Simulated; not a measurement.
GeSe (Pnma) was relaxed and computed twice (plane waves, PAW), once with LDA and once with PBE+D3(BJ).

|  | run 1 | run 2 |
|---|---|---|
| cell | a = 10.628 Å, b = 3.832 Å, c = 4.202 Å, α = 90.00°, β = 90.00°, γ = 90.00° | a = 10.9718 Å, b = 3.8799 Å, c = 4.4218 Å, α = β = γ = 90.00° |
| gap (eV) | 0.26 | 0.71 |
| ΔH_f (eV/atom) | -0.22 | -0.28 |
| electron conductivity mass (mₑ) | 0.17 | 0.22 |

Problem. Which run used which functional?

Solution. Run 1 is LDA, run 2 is PBE+D3(BJ).

Weakly bound layers, chains or molecules computed without a dispersion correction, so cells and soft constants are ill determined: GeSe, Pnma (Ge on 4c, Se on 4c) with LDA. All cells were relaxed under the symmetry of their starts (and spin orders); stability against distortions was not tested throughout. Spin–orbit coupling is left out wherever it is not named.

Potentials: the earlier of the program's two PAW sets. The files were generated under PBE; for other functionals the program regenerates the frozen cores, and for LDA and PBEsol the local potential too.

The program is a plane-wave DFT code.

Formation energies count from the lowest solids of the elements computed at the same level, not from gases.
